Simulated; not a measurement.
# Notes on PNF$_{2}$

```
F P N
1.0
     4.38433    2.71435    0.00000
     4.38433   -2.71435    0.00000
     0.00000    0.00000   -4.90399
F P N
4 2 2
Cartesian
  5.4804 -1.0912 -4.5705
  3.2882 1.0912 -2.1185
  3.2882 -1.0912 -4.5705
  5.4804 1.0912 -2.1185
  4.3843 -2.0140 0.0000
  4.3843 2.0140 -2.4520
  4.3843 2.2529 -3.9085
  4.3843 -2.2529 -1.4565
```

Single point with PBEsol, no spin polarisation. Cutoff 420 eV, PAW datasets, 6×6×6 Γ-centred k mesh, fermi-dirac filling (width 0.1 eV).

**Electronic structure.** The gap is 6.21 eV, direct at the points sampled.
**Forces.** The largest is on F2 (and as large on other atoms): 4.33 eV/Å, components (-3.55, -2.34, 0.85). It makes 173° with the line to a nearest neighbour, P6 at 1.47 Å, pointing away from it.
**Stress.** The pressure is 21.3 GPa (compression positive), so with the atoms held at these fractions the cell would first expand; the forces are large, so a full relaxation may end otherwise. The principal stresses 18.7, 21.7, 23.4 GPa differ, so its shape would change too.
**Charges.** Bader charges in e: P +3.85, N -2.19, F -0.83. In the mean P gives up most and N takes most.
**Formation energy.** -1.69 eV an atom against the elements' usual phases (free molecules for gases, crystals otherwise, with no correction for O₂ or N₂), so it is bound against them; other compounds may still compete. Relaxing would lower it.

Origin: a database entry at a rescaled volume. Caveats: forces this large suggest misplaced atoms in the database entry; atoms or cell far from equilibrium.

Run time, from a saved density: 120 s on 1 thread of Arm Neoverse V1 (shared host), peak memory 0.45 GiB. The time holds forces, stress, Bader, DOS, bands, ELF.
